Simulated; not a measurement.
ZrO2:
```yaml
crystal:
  lattice:
    - [3.60134, 0.00000, 0.00000]
    - [0.00000, 3.60134, 0.00000]
    - [0.00000, 0.00000, 5.22807]
  atoms:
    - { symbol: Zr, position: [0.00000, 0.00000, 0.00000] }
    - { symbol: Zr, position: [0.50000, 0.50000, 0.50000] }
    - { symbol: O, position: [0.00000, 0.50000, 0.19679] }
    - { symbol: O, position: [0.00000, 0.50000, 0.69679] }
    - { symbol: O, position: [0.50000, 0.00000, 0.30321] }
    - { symbol: O, position: [0.50000, 0.00000, 0.80321] }
```

Relaxed with r²SCAN.

### Question
Give charges and volumes of the independent atoms from Bader basins, r²SCAN in a plane-wave PAW code.

### Answer


```json
[
 {"atom": "Zr1", "Bader charge (e)": "+2.70", "Bader volume (Å³)": "9.9"},
 {"atom": "O3", "Bader charge (e)": "-1.35", "Bader volume (Å³)": "12.0"}
]
```

Space group P4_2/nmc. This is a known high-temperature phase of the composition, computed here at zero pressure and temperature. The r²SCAN relaxation kept the symmetry of its start; its stability against distortions is not shown here. The run is not spin-polarised.

Potentials: the later of the program's two PAW sets.
